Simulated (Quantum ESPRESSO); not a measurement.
## Quadrupole interaction in NaB₃H₈ (changed cell)

```xyz
24
Lattice="4.6668 0.0000 0.0000 0.0000 8.3475 0.0000 0.0000 0.0000 6.1038" Properties=species:S:1:pos:R:3 pbc="T T T"
Na     2.3334     4.1737     5.8084
Na     0.0000     0.0000     0.2954
B      0.0000     4.1737     3.0400
B      2.3334     0.0000     3.0638
B      2.3334     7.4556     4.6165
B      2.3334     0.8919     4.6165
B      0.0000     5.0656     1.4873
B      0.0000     3.2819     1.4873
H      2.3334     6.9630     3.4432
H      2.3334     1.3845     3.4432
H      0.0000     5.5583     2.6606
H      0.0000     2.7892     2.6606
H      3.6426     4.1737     3.6845
H      1.0242     4.1737     3.6845
H      1.3092     0.0000     2.4193
H      3.3576     0.0000     2.4193
H      1.0183     5.5551     1.0447
H      3.6484     2.7924     1.0447
H      3.3517     6.9661     5.0591
H      1.3151     1.3814     5.0591
H      1.3151     6.9661     5.0591
H      3.3517     1.3814     5.0591
H      3.6484     5.5551     1.0447
H      1.0183     2.7924     1.0447
```
The cell was made here from a computed Materials Project entry: strained by +2 % along the third axis of the standard frame and by -1 % across it, atoms relaxed (PBE without dispersion, pw.x of a modified build of Quantum ESPRESSO, symmetry kept). The parent is NaB3H8 in Pmmn; whether this form has been observed was not checked. Stability against distortions was not tested.

Computed: field gradients by the PAW reconstruction of the field gradient on a scalar-relativistic PBE ground state (Quantum ESPRESSO, JTH datasets), 30 Ha, k-mesh 5×3×4 through Γ.

```
site                                  site symmetry  Vzz (a.u.)   η_Q  ∣C_Q∣ (MHz)
------------------------------------  -------------  ----------  ----  -----------
Na (atoms 1, 2)                                 mm2       0.023  0.38  0.56 (²³Na)
B1 (atoms 3, 4)                                 mm2       0.218  0.71   2.08 (¹¹B)
B2 (atoms 5, 6, 7, 8)                             m       0.120  0.34   1.14 (¹¹B)
H1 (atoms 9, 10, 11, 12)                          m       0.118  0.88   0.079 (²H)
H2 (atoms 13, 14, 15, 16)                         m       0.200  0.01    0.13 (²H)
H3 (atoms 17, 18, 19, 20, 21, 22, …)              1       0.191  0.03    0.13 (²H)
```

Quadrupole moments taken as inputs (sizes, barn, from the tables of PySCF and pymatgen): ²³Na 0.104, ¹¹B 0.0406, ²H 0.00286.

Convention: |Vzz| is the largest principal value, η_Q = (Vxx − Vyy)/Vzz, |C_Q| = |eQVzz/h|. Cores are frozen. Against all-electron runs on small test molecules, this scheme's |Vzz| missed by +19 % on B, −3 to +1 % on H. Na had no test against all-electron runs. The structure is static (0 K, no zero-point motion).
